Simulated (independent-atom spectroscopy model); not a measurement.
Simulated ion backscattering from a thin film (Rutherford cross sections with L'Ecuyer screening, mean atomic weights, no energy loss or resonances); ideal resolution, and atoms about as light as the ion give no peak. Conditions: 2 MeV ⁴He ions, scattering angle 150°.

Problem. Every element of the compound shows at least one peak. Which elements are present, and in what ratio?

```csv
energy (keV),relative intensity
1252,14.2
1614,13.6
1655,65.6
1711,100.0
```

In this model the signal per atom, relative to the largest, is 0.142 for the peak at 1252, 0.545 for the peak at 1614, 0.656 for the peak at 1655, 1.00 for the peak at 1711.

Solution. GaMo₄Se₄S₄. Assignments: 1252 S, 1614 Ga, 1655 Se, 1711 Mo. Intensity over signal per atom gives S 14.2/0.142 ≈ 100, Ga 13.6/0.545 ≈ 25, Se 65.6/0.656 ≈ 100, Mo 100.0/1.00 ≈ 100, in the ratio 4 : 1 : 4 : 4.
